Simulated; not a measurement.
ScPt$_{3}$ (Cu3Au type)

Space group Pm-3m (No. 221); a = b = c = 4.006 Å, α = β = γ = 90.00°

| atom | site | symmetry | x | y | z |
|---|---|---|---|---|---|
| Sc | 1a | m-3m | 0.0000 | 0.0000 | 0.0000 |
| Pt | 3c | 4/mm.m | 0.0000 | 0.5000 | 0.5000 |

Grid over V/V₀ and (c/a)/(c/a)₀, subscript 0 meaning the relaxed cell; the conventional c axis lies along z; no internal relaxation.

All values below come from PBE (plane waves to 420 eV, PAW, scalar-relativistic). k mesh 12×12×12 (Γ-centred), Fermi-Dirac smearing 0.05 eV. E stands for the smeared free energy. With partly filled bands, the response to shear is sensitive to the k mesh, so small differences along c/a are uncertain. ScPt3 is run without spin polarisation. ScPt3 was relaxed with its symmetry unable to fall. Spin-orbit coupling is left out, though Pt is heavy. The last digit holds for this mesh only.

Changes of ΔE (meV/atom) from the point V/V₀ = 1.000, (c/a)/(c/a)₀ = 1.000 when one coordinate moves alone (two changes are said to add if the coupling is within 5 % of the smaller one, nearly so within 20 %):

| point | change |
|---|---|
| V/V₀ = 1.000, (c/a)/(c/a)₀ = 0.920 | 28.0 |
| V/V₀ = 1.000, (c/a)/(c/a)₀ = 0.947 | 12.7 |
| V/V₀ = 1.000, (c/a)/(c/a)₀ = 0.973 | 3.2 |
| V/V₀ = 0.920, (c/a)/(c/a)₀ = 1.000 | 75.5 |
| V/V₀ = 0.947, (c/a)/(c/a)₀ = 1.000 | 31.7 |
| V/V₀ = 0.973, (c/a)/(c/a)₀ = 1.000 | 7.5 |
| V/V₀ = 1.027, (c/a)/(c/a)₀ = 1.000 | 6.7 |
| V/V₀ = 1.053, (c/a)/(c/a)₀ = 1.000 | 25.5 |
| V/V₀ = 1.080, (c/a)/(c/a)₀ = 1.000 | 54.6 |
| V/V₀ = 1.000, (c/a)/(c/a)₀ = 1.027 | 3.3 |
| V/V₀ = 1.000, (c/a)/(c/a)₀ = 1.053 | 13.2 |
| V/V₀ = 1.000, (c/a)/(c/a)₀ = 1.080 | 29.5 |

**Question.** Do the two effects add at V/V₀ = 1.053, (c/a)/(c/a)₀ = 0.947? Give the computed change.

**Answer.** The sum of the single changes is 25.5 + (12.7) = 38.2; the calculation gives 36.5, so the coupling contributes -1.7 (under 20 % of the smaller single change, nearly additive).

**Question.** What is the change at V/V₀ = 1.053, (c/a)/(c/a)₀ = 1.080, where both move, and how far is it from the sum?

**Answer.** The sum of the single changes is 25.5 + (29.5) = 55.0; the calculation gives 51.0, so the coupling contributes -4.0 (under 20 % of the smaller single change, nearly additive).

(A scan under strain: stresses follow from slopes of the energy per volume, elastic moduli from its curvatures.)
